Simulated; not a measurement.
Values for one crystal, relaxed and computed with plane-wave PAW PBEsol; other levels are named.

```yaml
volume_per_atom: 27.71 Å³
band_gap: 2.09 eV (direct)
hole_effective_mass: 1.2, 2.8, 6.7 mₑ (principal values)
Electron effective mass with spin–orbit coupling: 0.32, 0.37, 0.41 mₑ (principal values)
Gap with spin–orbit coupling: 2.04 eV
conduction_band_minimum: at Γ
electron_effective_mass: 0.32, 0.38, 0.41 mₑ (principal values)
```

**Question.** Which compound is it?
A) CuI, P6_422 (Cu on 3c, I on 3d)
B) CsCu2ICl2, P2_1/m (Pearson symbol mP12)
C) CsCaH3, cubic perovskite
D) Rb2LiInCl6, Fm-3m (Rb on 8c, Li on 4b, In on 4a, Cl on 24e)

**Answer.** B, CsCu2ICl2, P2_1/m (Pearson symbol mP12)

The workflow started from a Materials Project entry (that database holds measured and hypothetical structures alike); the Crystallography Open Database copy checked does not list it. Whether it is the stable phase at ambient conditions was not checked. The cell was relaxed with PBEsol under the symmetry of its start; its stability against distortions is not shown here. The run is not spin-polarised. Scalar-relativistic: spin–orbit coupling is off unless named, which matters more the heavier the elements.

Potentials: the later of the program's two PAW sets.
